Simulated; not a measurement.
Mo2CO2:
```xyz
5
Lattice="2.9106 0.0000 0.0000 -1.4553 2.5206 0.0000 0.0000 0.0000 37.0000" Properties=species:S:1:pos:R:3 pbc="T T F"
O      0.0000     1.6804    15.9439
Mo     1.4553     0.8402    17.1248
C      0.0000     0.0000    18.5180
Mo     0.0000     1.6804    19.8451
O      0.0000     0.0000    21.0561
```
Free-standing layer in the xy plane with vacuum along z and no interaction between images.

In-plane strain on the PBE-relaxed layer, atoms relaxed; PBE in a plane-wave PAW code. Strained cells keep their symmetry and size, so buckling under compression is not allowed; words on stability below refer to the unstrained layer. The two faces are not equivalent, so the layer has a dipole along z and a different work function on each side; the one listed is for the upper face (higher z).

| strain x / y (%) | ΔE (meV/atom) | tension xx (N/m) | tension yy (N/m) | thickness (Å) | work function (eV) |
|---|---|---|---|---|---|
| -4 / -4 | … | … | … | … | … |
| -2 / -2 | 14.7 | -8.43 | -8.43 | 5.21 | 7.42 |
| -1 / 0 | … | … | … | … | … |
| 0 / 0 | 0.0 | 0.00 | 0.00 | 5.11 | 7.31 |
| 1 / 0 | 1.3 | 2.82 | 0.80 | 5.09 | 7.28 |
| 2 / 2 | 12.9 | 6.73 | 6.73 | 5.02 | 7.16 |
| 4 / 4 | 48.7 | 11.94 | 11.94 | 4.91 | 7.01 |

Task: Fill in the missing entries.

Result: 
- -1 / 0, ΔE (meV/atom): 1.4
- -1 / 0, tension xx (N/m): -3.00
- -1 / 0, tension yy (N/m): -0.88
- -1 / 0, thickness (Å): 5.14
- -1 / 0, work function (eV): 7.34
- -4 / -4, ΔE (meV/atom): 62.4
- -4 / -4, tension xx (N/m): -18.83
- -4 / -4, tension yy (N/m): -18.83
- -4 / -4, thickness (Å): 5.30
- -4 / -4, work function (eV): 7.52

Space group P3m1 (M2XT2 MXene (mixed sites)-type). The layer was typed in or built on a layer type; whether it exists free-standing was not checked. Symmetry was held in the PBE relaxation; its stability against distortions is not shown here. The run is not spin-polarised. No Hubbard U is applied.

Potentials: the later of the program's two PAW sets.
